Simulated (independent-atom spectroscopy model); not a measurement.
**LiLaO₂: ion backscattering**

Material: LiLaO₂, density 5.559 g/cm³ (from a DFT-relaxed cell). Calculated for a thin film: kinematic factor at the mean atomic weight, Rutherford cross section in the laboratory frame with L'Ecuyer screening, area = atoms × cross section. Energy loss, isotope splitting and nuclear resonances are left out, resolution is ideal, and atoms about as light as the ion give no peak.

Conditions: 1.5 MeV ⁴He ions, scattering angle 150°.

```
energy (keV)  assignment  relative intensity  kinematic factor  cross section (b/sr)
         127          Li                0.14            0.0844                0.0116
         577           O                 3.6            0.3848                 0.151
        1347          La               100.0            0.8980                  8.46
```

Q: How do the shares of the listed intensity compare with the atomic fractions?

A: La: 96.4 % of the intensity, 25.0 % of the atoms; O: 3.4 % of the intensity, 50.0 % of the atoms; Li: 0.1 % of the intensity, 25.0 % of the atoms. The Rutherford cross section grows roughly as Z².
